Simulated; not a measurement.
GaO:
```cif
data_Ga4O4
_chemical_formula_sum 'Ga4 O4'
_space_group_name_H-M_alt 'P63/mmc'
_space_group_IT_number 194
_space_group_name_Hall '-P 6c 2c'
_cell_length_a 3.07554
_cell_length_b 3.07554
_cell_length_c 12.40293
_cell_angle_alpha 90.000
_cell_angle_beta 90.000
_cell_angle_gamma 120.000
loop_
_atom_site_label
_atom_site_type_symbol
_atom_site_symmetry_multiplicity
_atom_site_Wyckoff_symbol
_atom_site_fract_x
_atom_site_fract_y
_atom_site_fract_z
_atom_site_occupancy
Ga1 Ga 4 f 0.33333 0.66667 0.15035 1
O1 O 4 f 0.66667 0.33333 0.09457 1
```

Relaxed at zero pressure with r²SCAN+D4 in a plane-wave PAW code.

Question: The volume is raised by 3 % and shape and atoms relax at that volume. What pressure results, and how do the axes share the change?

Answer: -1.5 GPa; a 0.1 %, b 0.1 %, c 2.7 %; the energy rises by 2 meV/atom.

Question: The gap sampled on the k-mesh is 1.53 eV before. And after?

Answer: 1.59 eV.

Question: Give the new structure.

Answer: 
Space group P6₃/mmc (No. 194); a = b = 3.0797 Å, c = 12.7405 Å, α = β = 90.00°, γ = 120.00°

| atom | site | symmetry | x | y | z |
|---|---|---|---|---|---|
| Ga | 4f | 3m. | 0.3333 | 0.6667 | 0.1526 |
| O | 4f | 3m. | 0.6667 | 0.3333 | 0.0979 |

The phase is kept; no other phase was compared at this pressure.

Space group P6_3/mmc. The start of the workflow was typed in or built on a structure type; neither database checked (COD, Materials Project) lists it. Its standing as an ambient phase is unchecked. The cell was relaxed with r²SCAN+D4 under the symmetry of its start; whether a distortion lowers the energy is not shown. Spin–orbit coupling is left out wherever it is not named.

Potentials: the earlier of the program's two PAW sets. The files were generated under PBE; for other functionals the program regenerates the frozen cores, and for LDA and PBEsol the local potential too.
